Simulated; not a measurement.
ZnGeP$_{2}$:
```xyz
8
Lattice="-2.7234 2.7234 5.3652 2.7234 -2.7234 5.3652 2.7234 2.7234 -5.3652" Properties=species:S:1:pos:R:3 pbc="T T T"
Zn     0.0000     2.7234     2.6826
Zn     0.0000     0.0000     0.0000
Ge     2.7234     0.0000     2.6826
Ge     0.0000     0.0000     5.3652
P      1.3617    -1.3388     4.0239
P      1.3846     1.3617     1.3413
P      1.3617     4.0622    -1.3413
P      1.3388     1.3617     6.7064
```

This is the r²SCAN-relaxed structure.

Q: All from plane-wave PAW r²SCAN, unless another level is named. Predict the band gap.

A: 1.43 eV (indirect).

Q: Give the smallest direct gap on the standard path.

A: 1.63 eV.

Q: Give the formation energy from the elements (no fitted shifts).

A: -0.29 eV/atom.

Q: Predict the valence-band maximum.

A: at Γ.

Q: What about the conduction-band minimum?

A: on the M–S line, 36 % of the way from M (4 equivalent valleys).

Space group I-42d (chalcopyrite). The r²SCAN relaxation kept the symmetry of its start. The references are the lowest solids computed at this level, not always the standard phases. Spin–orbit coupling is left out wherever it is not named.

Potentials: the later of the program's two PAW sets.
